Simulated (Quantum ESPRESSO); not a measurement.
```
SrH2O2
1.0
    9.83839     0.00000     0.00000
    0.00000     3.91296     0.00000
    0.00000     0.00000     6.01057
Sr H O
4 8 8
Direct
  0.34048   0.75000   0.60243
  0.65952   0.25000   0.39757
  0.15952   0.25000   0.10243
  0.84048   0.75000   0.89757
  0.02647   0.75000   0.37126
  0.97353   0.25000   0.62874
  0.47353   0.25000   0.87126
  0.52647   0.75000   0.12874
  0.40793   0.25000   0.18493
  0.59207   0.75000   0.81507
  0.09207   0.75000   0.68493
  0.90793   0.25000   0.31507
  0.62481   0.75000   0.12692
  0.37519   0.25000   0.87308
  0.87519   0.25000   0.62692
  0.12481   0.75000   0.37308
  0.39365   0.25000   0.34573
  0.60635   0.75000   0.65427
  0.10635   0.75000   0.84573
  0.89365   0.25000   0.15427
```
The geometry is a computed Materials Project entry, not a measured one. It is Sr(HO)2 in Pnma; whether this form has been observed was not checked. Stability against distortions was not tested. Forces on the atoms reach 0.36 eV/Å at this level.

A lattice sum over point charges, one formal value an element (Sr +2, H +1, O -2), with no Sternheimer factor, costs far less than a self-consistent run. Taken along the main axis of each site's self-consistent tensor, it gives:

```
site                       V along that axis, point charges (a.u.)
-------------------------  ---------------------------------------
Sr (atoms 1, 2, 3, 4)                                        0.010
H1 (atoms 5, 6, 7, 8)                                       -0.665
H2 (atoms 9, 10, 11, 12)                                    -0.683
O1 (atoms 13, 14, 15, 16)                                    0.304
O2 (atoms 17, 18, 19, 20)                                    0.302
```

Problem. How do the values of a PBE PAW density (pw.x of a modified build of Quantum ESPRESSO, JTH datasets) with the all-electron reconstruction of Petrilli and co-workers compare?

Solution. 
| site | Vzz, PAW (a.u.) | PAW over point charges |
|---|---|---|
| Sr | 0.212 | 21 |
| H1 | 0.460 | -0.7 |
| H2 | 0.392 | -0.6 |
| O1 | 1.345 | 4.4 |
| O2 | 1.142 | 3.8 |
Along that axis the sign differs on H1, H2.  Cores are frozen. Against all-electron runs on small test molecules, this scheme's |Vzz| missed by −3 to +1 % on H, −2 to +6 % on O. Sr had no test against all-electron runs.
